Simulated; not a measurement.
# Al5BN6: balancing the decomposition

These are results of DFT PBE, scalar-relativistic, plane waves, PAW, not measurements. Settings: cutoff 420 eV, Γ-centred meshes spaced at most about 0.3 Å⁻¹ (2π included), Gaussian smearing. No spin polarisation.

Energies over the elements count from the elements' standard structures at the same level (N₂ as a molecule), with no fitted energy shifts.

Temperature and zero-point effects are left out. No dispersion correction is applied, so the spacing and binding between layers, chains or molecules are poorly described (BN P6_3/mmc).

A trial structure of Al5BN6 (reached from: Al and B ordered on rock salt sites; relaxed: space group P4/mmm (No. 123), a = 2.853 Å, c = 11.838 Å) has a formation energy of -0.808 eV/atom. At its composition the lowest mixture among the elements and 6 reference phases computed alike (others may be missing) consists of these:

```json
{"phase": "AlN (P6_3mc)", "source": "COD", "ΔE_f (eV/atom)": "-1.368"}
{"phase": "BN (P6_3/mmc)", "source": "Materials Project", "ΔE_f (eV/atom)": "-1.252"}
```

Q: Write the balanced decomposition and find its energy per atom, per formula unit and per mole of formula units.

A: Balancing Al, B and N gives Al5BN6 → 5 AlN + BN. The left side holds 12 atoms, and the products take 10/12 (AlN) and 2/12 (BN) of them. The mixture therefore lies at 10/12 × (-1.368) + 2/12 × (-1.252) = -1.349 eV/atom. The reaction energy is -1.349 − (-0.808) = -0.541 eV/atom. Times 12 atoms that is -6.492 eV per Al5BN6, and times 96.485 it is -626 kJ per mole of Al5BN6. Decomposition is downhill, so the trial structure is unstable against this mixture.
